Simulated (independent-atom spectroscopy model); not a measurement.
Calculated: angle-resolved photoelectron peak ratio of a uniform film on a substrate, with effective attenuation lengths from TPP-2M inelastic mean free paths (nominal band gaps) corrected for elastic scattering by the single-scattering albedo, Dirac-Hartree-Slater cross sections, magic-angle geometry in the dipole approximation. Angles are from the surface normal. Film MgO (3.23 g/cm³) on Al₂O₃ (3.95 g/cm³), photon energy 5414.7 eV, peaks Mg 1s (film) and Al 1s (substrate).

Attenuation lengths: 7.47 nm for the film peak in the film, 7.06 nm for the substrate peak in the film and 6.94 nm in the substrate.

Q: The model is R = R∞·[1 − exp(−d/(L_f cos θ))]/exp(−d/(L_s cos θ)), with L_f and L_s the lengths of the film and substrate peaks in the film, and R∞ = 0.8205 the ratio of the two bulk signals. How thick is the film?

| emission angle (°) | film/substrate ratio |
| --- | --- |
| 0 | 1.09 |
| 10 | 1.11 |
| 20 | 1.20 |
| 30 | 1.36 |
| 40 | 1.66 |
| 45 | 1.91 |
| 50 | 2.26 |
| 55 | 2.81 |

A: d = 6.1 nm. At normal emission 1 − exp(−d/L_f) = 0.558 and exp(−d/L_s) = 0.421, which gives R ≈ 1.09.
